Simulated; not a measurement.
# How far is this CaBi2 from the hull?

Method: DFT PBE, scalar-relativistic, plane waves, PAW. All cells share a 420 eV cutoff and Γ-centred k meshes spaced at most about 0.3 Å⁻¹ (about 0.25 or finer for metals, 2π included). No spin polarisation.

Formation energies are uncorrected and refer to the elements' standard structures at the same level.

All energies are static (0 K, no zero-point motion). Spin–orbit coupling, which can matter for Bi, is left out.

The competitors are the elements and 5 reference phases of this chemical system (from databases or known types: Ca11Bi10, Ca2Bi, Ca5Bi3, CaBi2, CaBi3), relaxed at the same level; other known phases may be missing.

The candidate was reached from: random cell.

Space group F-43m (No. 216). a = 7.703 Å, b = 7.703 Å, c = 7.703 Å, α = 90.00°, β = 90.00°, γ = 90.00°
```csv
atom,site,symmetry,x,y,z
Ca,4d,-43m,0.2500,0.2500,0.7500
Bi,4b,-43m,0.5000,0.0000,0.0000
Bi,4c,-43m,0.2500,0.2500,0.2500
```

**Question.** Where does it stand against these competitors?

**Answer.** Not the lowest form: another structure of the same formula lies lower. Its formation energy is -0.286 eV/atom. The lowest competing phase at this composition is this:

```tsv
phase	space group	source	share of atoms	ΔE_f (eV/atom)
CaBi2	Cmcm (No. 63)	Materials Project	1.0000	-0.546
```

The candidate lies 0.26 eV/atom above this phase. The candidate matches no cell in the subsets of the Crystallography Open Database and the Materials Project at hand. The margin is far too high for a likely synthesis.
